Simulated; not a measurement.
An input:

Input:
```yaml
crystal:
  lattice:
    - [-3.4473640889, 3.4473640889, 2.8290048448]
    - [3.4473640889, -3.4473640889, 2.8290048448]
    - [3.4473640889, 3.4473640889, -2.8290048448]
  atoms:
    - { symbol: In, position: [0.8451999165, 0.6548000835, 0.5] }
    - { symbol: In, position: [0.1548000835, 0.3451999165, 0.5] }
    - { symbol: In, position: [0.6548000835, 0.1548000835, 0.8096001669] }
    - { symbol: In, position: [0.3451999165, 0.8451999165, 0.1903998331] }
    - { symbol: Ag, position: [0.25, 0.25, 0.0] }
    - { symbol: Ag, position: [0.75, 0.75, 0.0] }
kpoints:
  mp_grid: { grid: [9, 9, 9] }
  band_path:
    path:
      - [[0.0, 0.0, 0.0], [0.0, 0.0, 0.5], [-0.5, 0.5, 0.5], [0.0, 0.0, 0.0], [0.418357739, 0.418357739, -0.418357739]]  # Γ-X-M-Γ-Z
      - [[-0.418357739, 0.581642261, 0.418357739], [-0.5, 0.5, 0.5]]  # Z_0-M
      - [[0.0, 0.0, 0.5], [0.25, 0.25, 0.25], [0.0, 0.5, 0.0], [0.0, 0.0, 0.0]]  # X-P-N-Γ
    npoints: 14
hamiltonian:
  xc: r2scan
  pseudopotentials: { kind: paw }
scf:
  n_extra_bands: 12
  convergence: { dr2_threshold: 0.0000000001 }
  occupations: { method: gaussian, width: 0.1 }
checkpoint: { write: metal.run }
output:
  forces: true
  stress: true
  eigenvalues: true
  cutoff_correction: 700 eV
  dos:
    e_range: [-15.0, 12.0]
    de: 0.05
    nscf_kmesh: { grid: [14, 14, 14] }
    projected: { site_lists: { cell: [Ag, In] } }
```

**Question.** How many symmetry operations and irreducible k-points will the run report?

**Answer.** 16 operations, 75 of 729 k-points.

**Question.** With a cutoff of 500 eV, how many plane waves at Γ?

**Answer.** 3411.

It took about 4 core-minutes (a rough figure) on shared server cores.

Space group I4/mcm. The workflow started from a Materials Project entry (that database holds measured and hypothetical structures alike); the Crystallography Open Database files this formula in space group No. 140, but the cells were not matched. Its standing as an ambient phase is unchecked. The cell was relaxed with r²SCAN under the symmetry of its start; its stability against distortions is not shown here. The run is not spin-polarised.

Potentials: the later of the program's two PAW sets.

The program is a plane-wave DFT code.
